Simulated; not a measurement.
OsO2:
```cif
data_O4Os2
_chemical_formula_sum 'Os2 O4'
_space_group_name_H-M_alt 'P 1'
_space_group_IT_number 1
_cell_length_a 4.50818
_cell_length_b 4.50818
_cell_length_c 3.20634
_cell_angle_alpha 90.000
_cell_angle_beta 90.000
_cell_angle_gamma 90.000
loop_
_space_group_symop_operation_xyz
  'x, y, z'
loop_
_atom_site_label
_atom_site_type_symbol
_atom_site_fract_x
_atom_site_fract_y
_atom_site_fract_z
_atom_site_occupancy
Os1 Os 0.00000 0.00000 0.00000 1
Os2 Os 0.50000 0.50000 0.50000 1
O1 O 0.30817 0.30817 0.00000 1
O2 O 0.69183 0.69183 0.00000 1
O3 O 0.19183 0.80817 0.50000 1
O4 O 0.80817 0.19183 0.50000 1
```

Relaxed with PBE.

**Question.** Which orbitals make up the states near the Fermi level in DFT-PBE with PAW potentials?

**Answer.** Within 0.5 eV of the Fermi level: Os 5d 77 %, O 2p 21 %. Projections are on Löwdin-orthogonalised atomic valence shells; empty p or d shells of many metals are not among them.

**Question.** Tabulate the density of states.

**Answer.** States/eV per cell of 6 atoms, in 0.25 eV bins, energy from the Fermi level.

```tsv
E (eV)	total	O 2p	Os 5d	O 2s
-7.85	2.88	1.92	0.79	0.03
-7.60	9.09	5.94	2.96	0.03
-7.35	7.16	4.57	2.42	0.03
-7.10	1.71	1.15	0.49	0.02
-6.85	2.97	2.09	0.70	0.05
-6.60	2.81	2.01	0.64	0.05
-6.35	3.45	2.51	0.73	0.07
-6.10	3.36	2.49	0.69	0.07
-5.85	3.18	2.40	0.62	0.06
-5.60	3.64	2.83	0.65	0.06
-5.35	5.51	4.41	0.89	0.08
-5.10	5.54	4.43	0.93	0.06
-4.85	5.34	4.25	0.95	0.04
-4.60	5.06	4.03	0.91	0.03
-4.35	4.02	3.30	0.64	0.02
-4.10	4.16	3.55	0.53	0.02
-3.85	3.96	3.46	0.42	0.02
-3.60	4.15	3.77	0.31	0.02
-3.35	3.39	3.20	0.15	0.01
-3.10	1.27	1.22	0.04	0.00
-2.85	0.67	0.65	0.01	0.00
-2.60	0.23	0.22	0.00	0.00
-2.35	0.00	0.00	0.00	0.00
-2.10	0.00	0.00	0.00	0.00
-1.85	0.00	0.00	0.00	0.00
-1.60	0.32	0.02	0.29	0.00
-1.35	2.55	0.23	2.28	0.01
-1.10	4.04	0.41	3.53	0.02
-0.85	4.89	0.64	4.07	0.03
-0.60	8.42	1.05	7.09	0.06
-0.35	7.87	1.20	6.52	0.02
-0.10	4.26	0.99	3.18	0.01
0.15	1.71	0.50	1.18	0.01
0.40	2.86	0.90	1.90	0.01
0.65	2.88	0.95	1.86	0.01
0.90	2.85	0.98	1.80	0.01
1.15	3.04	1.09	1.88	0.01
1.40	1.63	0.61	0.99	0.00
1.65	0.42	0.16	0.25	0.00
1.90	0.24	0.09	0.14	0.00
2.15	0.07	0.02	0.05	0.01
2.40	0.77	0.04	0.57	0.14
2.65	1.89	0.18	1.34	0.31
2.90	1.94	0.27	1.31	0.28
3.15	2.40	0.44	1.56	0.31
3.40	2.48	0.53	1.56	0.29
3.65	2.24	0.52	1.33	0.24
3.90	2.12	0.54	1.23	0.20
4.15	2.14	0.63	1.23	0.15
4.40	3.23	1.04	1.83	0.18
4.65	3.29	1.13	1.80	0.15
```

Space group P4_2/mnm (rutile). The workflow started from a Materials Project entry (that database holds measured and hypothetical structures alike); the Crystallography Open Database files this formula in space group No. 136, but the cells were not matched. Its standing as an ambient phase is unchecked. The cell was relaxed with PBE under the symmetry of its start; whether a distortion lowers the energy is not shown. No spin polarisation was allowed. Scalar-relativistic: spin–orbit coupling is off unless named, which matters more the heavier the elements.

Potentials: the later of the program's two PAW sets.
